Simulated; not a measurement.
A run. Input:

Input:
```yaml
crystal:
  lattice:
    - [4.6540308421, 0.0, 0.0]
    - [-2.327015421, 4.0305089392, 0.0]
    - [0.0, 0.0, 26.0]
  periodic: [true, true, false]
  atoms:
    - { symbol: Au, position: [0.0, 0.0, 0.5] }
    - { symbol: Pt, position: [0.3333333333, 0.6666666667, 0.5] }
    - { symbol: Pt, position: [0.6666666667, 0.3333333333, 0.5] }
kpoints:
  mp_grid: { grid: [12, 12, 1] }
hamiltonian:
  xc: r2scan
  dispersion: d4
  pseudopotentials: { kind: paw }
scf:
  occupations: { method: gaussian, width: 0.1 }
relax:
  f_tol: 0.02
  max_steps: 150
  cell: {}
output:
  eigenvalues: true
```

Output (shortened):

```
Pseudopotential: Au, paw, valence charge 19
Pseudopotential: Pt, paw, valence charge 18
Functional definition: r2SCAN
Crystal: 3 atoms, lattice volume = 487.711 Å³
Basis set: ecut = 500 eV, 12473 PW (Γ), exchange–correlation on 144×144×768 points (64 copies of the dense FFT grid, shifted against one another)
Bands: 33, of which v1, the nominal top of the filled ones, is band 28 counted from 1 (27 counted from 0)
Symmetry: 24 space group operations
Space group: P6/mmm (ITA 191), of the structure as read, at distance tolerance 7.9e-5 Å
k-points: 19 of 144
the search or the solves at the SCF's close seem to have found levels that the self-consistency loop had missed (the run counts 1) …
SCF 1 converged in 7 iterations: F = -38234.653194 eV  dr2 = 8.67e-8
relax step   1: F+E_penalty+E_count = -38234.65319414 eV  Δ(F+E_penalty+E_count) = +0.000e0 eV  max|allowed force component| = 3.701e-17 eV/Å  Δτ_max = 0.0000 Å  P = -4.850 N/m  Ω = 487.711 Å³  fix = [c, alpha, beta]  reactions: c  0.000 N/m  (7 SCF iters, …
Crystal: 3 atoms, lattice volume = 448.436 Å³
Basis set: ecut = 500 eV, 11369 PW (Γ), exchange–correlation on 144×144×768 points (64 copies of the dense FFT grid, shifted against one another)
SCF 2 converged in 8 iterations: F = -38234.745780 eV  dr2 = 2.45e-8
relax step   2: F+E_penalty+E_count = -38234.74577993 eV  Δ(F+E_penalty+E_count) = -9.259e-2 eV  max|allowed force component| = 3.084e-17 eV/Å  Δτ_max = 0.0000 Å  P = +3.944 N/m  Ω = 448.436 Å³  energy of the carried Pulay correction = +2.137e-3 eV  fix = [c, …
Crystal: 3 atoms, lattice volume = 465.440 Å³
Basis set: ecut = 500 eV, 11849 PW (Γ), exchange–correlation on 144×144×768 points (64 copies of the dense FFT grid, shifted against one another)
the search or the solves at the SCF's close seem to have found levels that the self-consistency loop had missed (the run counts 2) …
SCF 3 converged in 9 iterations: F = -38234.808155 eV  dr2 = 1.45e-7
relax step   3: F+E_penalty+E_count = -38234.80815491 eV  Δ(F+E_penalty+E_count) = -6.237e-2 eV  max|allowed force component| = 5.551e-17 eV/Å  Δτ_max = 0.0000 Å  P = -0.618 N/m  Ω = 465.440 Å³  energy of the carried Pulay correction = +1.190e-3 eV  fix = [c, …
Crystal: 3 atoms, lattice volume = 462.907 Å³
Basis set: ecut = 500 eV, 11717 PW (Γ), exchange–correlation on 144×144×768 points (64 copies of the dense FFT grid, shifted against one another)
SCF 4 converged in 6 iterations: F = -38234.810251 eV  dr2 = 4.58e-8
relax step   4: F+E_penalty+E_count = -38234.81025069 eV  Δ(F+E_penalty+E_count) = -2.096e-3 eV  max|allowed force component| = 5.243e-17 eV/Å  Δτ_max = 0.0000 Å  P = -0.021 N/m  Ω = 462.907 Å³  energy of the carried Pulay correction = +1.329e-3 eV  fix = [c, …
Crystal: 3 atoms, lattice volume = 462.907 Å³
Mixer restart at iter 7: flushing history
the search or the solves at the SCF's close seem to have found levels that the self-consistency loop had missed (the run counts 1) …
SCF 5 converged in 8 iterations: F = -38234.809101 eV  dr2 = 1.49e-11
relax step   5: F+E_penalty+E_count = -38234.80910116 eV  Δ(F+E_penalty+E_count) = +1.150e-3 eV  max|allowed force component| = 4.626e-17 eV/Å  Δτ_max = 0.0000 Å  P = -0.027 N/m  Ω = 462.907 Å³  fix = [c, alpha, beta]  reactions: c  0.000 N/m  stress off …
SCF converged after 8 iterations
an eigenvalue changed by more than its tolerance at an iteration that met the thresholds in force, so the SCF went on 2 times, its first undamped step at …
Free energy (F): -38234.809101 eV
Harris-Foulkes:  -38234.809101 eV  (|F-HF|=5.09e-11)
Internal energy: -38234.774507 eV  (E = F + TS)
E sigma→0 (E₀):  -38234.791804 eV
Entropy (-TS):   -0.034594 eV (-11.531 meV/atom)
Fermi energy:    -6.469055 eV
--- Per-component energies (eV) ---
  E_band       = -2042.303791
  E_kinetic    = 1879.595518
  E_local      = -96400.590436  (includes V_loc(G=0)·N_el)
  E_nonlocal   = 478.812886
  E_hartree    = 46943.558657
  E_xc         = -716.324668
  E_vxc        = -980.575058  (∫ρ·V_xc dr)
  E_paw        = -28690.916974  (= ΣΔE_a)
  E_vpaw       = -971.945775  (= ΣTr[D̂ρ^β])
  E_aug_tail   = 0.000965  (compensation charges beyond the density's cutoff)
  E_vtau       = 65.280913  (kinetic-family band-sum trace: ∫τ·v_τ [+ j·A + Jᵃ·Aᵃ] dr)
  E_ewald      = 38271.962901
  E_disp       = -0.234043  (pairwise vdW)
  E_core_change = -0.639313  (= ΣΔE_core)
  E_smearing   = -0.034594  (= −TS)
  E_closure    = 0.000000  (closes the sum)
  Σ components = -38234.809101   (vs F -38234.809101, Δ=0.00e0)
--- Forces (eV/Å), atoms counted from 1 ---
  atom   1  Au     0.00000000     0.00000000     0.00000000
  atom   2  Pt     0.00000000     0.00000000     0.00000000
  atom   3  Pt     0.00000000     0.00000000     0.00000000
  max |Σ_I F_I| component: 2.78e-17 eV/Å
--- 2D stress c σ (N/m, compression-positive) ---
       -0.027034       0.000000       0.000000
        0.000000      -0.027034       0.000000
        0.000000       0.000000       0.000000
  P = ½ c Tr σ = -0.0270 N/m
--- Band table (eV; the first three rows and the last of 19) ---
  k-point 0: bands = ["-113.5806", "-105.9800", "-105.9358", "-64.6196", "-64.6196", "-64.0435", "-60.0511", "-60.0511", "-59.7055", "-59.7055", "-58.9998", "-58.9268", "-14.5286", "-10.8843", "-10.8843", "-10.2071", "-10.2071", "-9.6918", "-9.6918", …
  k-point 1: bands = ["-113.5806", "-105.9793", "-105.9365", "-64.6198", "-64.6193", "-64.0435", "-60.0518", "-60.0457", "-59.7115", "-59.7045", "-58.9987", "-58.9279", "-14.4158", "-11.1037", "-11.0169", "-10.2783", "-10.2560", "-9.8677", "-9.8236", …
  k-point 2: bands = ["-113.5806", "-105.9774", "-105.9384", "-64.6203", "-64.6183", "-64.0435", "-60.0536", "-60.0309", "-59.7280", "-59.7017", "-58.9956", "-58.9312", "-14.0880", "-11.6625", "-11.2586", "-10.4367", "-10.3396", "-10.0090", "-9.8905", …
  k-point 18: bands = ["-113.5806", "-105.9580", "-105.9580", "-64.6178", "-64.6178", "-64.0433", "-60.0885", "-59.8763", "-59.8763", "-59.6771", "-58.9636", "-58.9636", "-12.9288", "-12.9288", "-12.7160", "-10.4886", "-10.4886", "-9.5658", "-9.1745", …
  ° read free of the cell's end (the report's vacuum.weakly_bound_levels)
--- Relaxed structure (4 steps of the walk, 4 accepted, 1 SCFs on fresh bases) ---
  F+E_penalty+E_count = -38234.80910116 eV   max|allowed force component| = 4.626e-17 eV/Å   (the final SCF, on the basis selected at the relaxed cell)
  cell:  # Å, volume = 462.9068 Å³
    - [4.534138803509237, -2.8123789591914247e-11, 0.0]
    - [-2.2670694017302626, 3.926679388137841, 0.0]
    - [0.0, 0.0, 26.0]
  atoms:
    - { symbol: Au, position: [0.0, 0.0, 0.5000000000000001] }
    - { symbol: Pt, position: [0.33333333333333326, 0.6666666666666666, 0.5000000000000001] }
    - { symbol: Pt, position: [0.6666666666666665, 0.3333333333333333, 0.5000000000000001] }
```

Cost: roughly 4 core-minutes on shared cores.

The layer was typed in or built on a layer type; whether it exists free-standing was not checked. It is flat by the symmetry kept. The cell was relaxed with r²SCAN+D4 under the symmetry of its start; whether a distortion lowers the energy is not shown. The run is not spin-polarised. The pairwise dispersion correction was not fitted to metals. Scalar-relativistic: spin–orbit coupling is off unless named, which matters more the heavier the elements.

Potentials: the later of the program's two PAW sets.

The program is a plane-wave DFT code.
